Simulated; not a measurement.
YbAs (rock salt, Fm-3m) at seven volumes, the unnamed program at the PBEsol level (PAW), scaled uniformly. One row is withheld.

```
V (Å³/atom)  P (GPa)
-----------  -------
21.011          7.41
21.704          4.56
22.397          2.11
23.089          0.00
23.782             ?
24.475         -3.36
25.168         -4.68
```

Q: Fit the shown pressures and predict the withheld one.

A: P = (3/2)B₀(x^(7/2) − x^(5/2))[1 + (3/4)(B′ − 4)(x − 1)] with x = (V₀/V)^(2/3). Least squares on the six rows gives V₀ = 23.091 Å³/atom, B₀ = 64.8 GPa, B′ = 4.07. At V = 23.782, x = 0.9805 and P = -1.80 GPa. The run itself gave -1.81 GPa.

The workflow started from an entry of the Crystallography Open Database (COD). Its standing as an ambient phase is unchecked. The cell was relaxed with PBEsol under the symmetry of its start; its stability against distortions is not shown here. The workflow began spin-polarised and lost its moments, so all rows are non-magnetic. Real YbAs has Yb³⁺ ions (4f¹³) with local moments, which this state lacks, so the fitted B₀ describes this model state and may be well off for the real compound. The 4f shell is in the valence. No Hubbard U is applied. Scalar-relativistic: spin–orbit coupling is off unless named, which matters more the heavier the elements.

Potentials: the later of the program's two PAW sets.
